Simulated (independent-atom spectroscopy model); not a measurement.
Simulated characterisation of Cs₃Sb

Density 4.374 g/cm³ (from a DFT-relaxed cell); formula mass 520 g/mol; mass fractions Cs 76.6 %, Sb 23.4 %.

**Photon attenuation.** Mixture-rule values, computed from tabulated elemental coefficients (Elam et al. 2002): photoabsorption, coherent and incoherent scattering.

| hν (keV) | μ/ρ (cm²/g) | half-value layer (mm) | photo (%) | coherent (%) | incoherent (%) |
| --- | --- | --- | --- | --- | --- |
| 4.35 | 435.3 | 0.00364 | 98.7 | 1.2 | 0.0 |
| 8.048 | 303.0 | 0.00523 | 98.8 | 1.1 | 0.0 |
| 10 | 171.5 | 0.00924 | 98.3 | 1.7 | 0.0 |
| 15 | 58.29 | 0.0272 | 96.7 | 3.2 | 0.1 |
| 100 | 2.039 | 0.777 | 89.2 | 5.4 | 5.4 |
| 122.1 | 1.216 | 1.30 | 84.9 | 6.4 | 8.8 |
| 150 | 0.7303 | 2.17 | 78.6 | 7.3 | 14.1 |
| 196 | 0.3976 | 3.99 | 67.4 | 8.3 | 24.4 |
| 200 | 0.3810 | 4.16 | 66.4 | 8.3 | 25.3 |
| 243 | 0.2595 | 6.11 | 56.3 | 8.5 | 35.2 |

**Electron mean free paths.** Computed with TPP-2M (inelastic) and free-atom Dirac partial waves (elastic, transport); the effective attenuation length for overlayers is L = λ(1 − 0.738 ω) with albedo ω = λ/(λ + λ_tr). The TPP-2M gap parameter is set to 0, which shortens the paths if the solid is an insulator. Both formulas are extrapolated above 2 keV.

TPP-2M valence count per formula unit: 8; free-electron plasmon energy 7.5 eV.

| energy (eV) | inelastic λ (nm) | elastic (nm) | transport (nm) | albedo | attenuation length (nm) |
| --- | --- | --- | --- | --- | --- |
| 163 | 1.05 | 0.718 | 2.36 | 0.309 | 0.813 |
| 200 | 1.19 | 0.749 | 2.49 | 0.323 | 0.908 |
| 1200 | 4.32 | 1.62 | 10.1 | 0.301 | 3.36 |
| 1400 | 4.88 | 1.76 | 12.0 | 0.289 | 3.84 |
| 1800 | 5.96 | 2.01 | 16.3 | 0.267 | 4.78 |
| 2000 | 6.48 | 2.12 | 18.6 | 0.258 | 5.25 |
| 5000 | 13.8 | 3.57 | 64.8 | 0.175 | 12.0 |
| 10000 | 24.7 | 5.48 | 180 | 0.121 | 22.5 |

**X-ray optical constants.** Calculated from Henke scattering factors for independent atoms, n = 1 − δ + iβ; rough below about 100 eV and near edges. The attenuation length counts photoabsorption alone, and no critical angle is given where β exceeds 0.3 δ.

```
hν (eV)           δ          β  attenuation length (μm)  critical angle (°)
  91.84  -3.434e-03  4.542e-02                   0.0237                   –
    190   8.991e-03  1.064e-03                    0.488                7.68
    291   3.263e-03  9.795e-04                    0.346                   –
    327   2.600e-03  8.616e-04                    0.350                   –
  676.8   5.042e-04  3.675e-04                    0.397                   –
 1253.6   3.772e-04  2.015e-04                    0.391                   –
   5080   2.309e-05  6.012e-06                     3.23               0.389
 6930.3   1.521e-05  2.803e-06                     5.08               0.316
 9251.7   8.798e-06  9.840e-07                     10.8               0.240
```

The total electron density is 1.09 per Å³.
